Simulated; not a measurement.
This is a known allotrope of Hf, reached from a generated start. Known forms of Hf include space group No. 194.

A relaxed cell of Hf (Im-3m (No. 229)), relaxed on a k-mesh at least as fine as the one used below. Calculation: PBE (plane waves to 420 eV, PAW, scalar-relativistic). Γ-centred k-mesh 13×13×13 on the run's cell (coarser than for final values), Fermi–Dirac smearing 0.05 eV.

```yaml
crystal:
  lattice:
    - [-3.54599, 3.54599, 3.54599]
    - [1.77300, -1.77300, 1.77300]
    - [1.77300, 1.77300, -1.77300]
  atoms:
    - { symbol: Hf, position: [0.00000, 0.00000, 0.00000] }
    - { symbol: Hf, position: [0.50000, 0.00000, 0.00000] }
```

The atoms are displaced along an unstable phonon of this cell by (Å):

```csv
atom,ux,uy,uz
Hf1,0.000,0.106,-0.106
Hf2,0.000,-0.106,0.106
```

Problem. What forces (eV/Å) and pressure result?

Solution. 
```csv
atom,Fx,Fy,Fz
Hf1,0.00,0.30,-0.30
Hf2,0.00,-0.30,0.30
```

Pressure +0.4 GPa.

Problem. Estimate the energy cost of the displacement in the harmonic approximation and compare with the calculation.

Solution. For a harmonic well ΔE = −½ Σ F·u = -0.064 eV a cell, or -32 meV/atom. The calculated energy relative to the undisplaced cell is -0.05 eV/atom, so anharmonic terms matter at this amplitude.

The undisplaced cell is probably no minimum: from this displacement the run went on to P6₃/mmc (No. 194), 0.18 eV/atom below it.

No spin polarisation in the result.
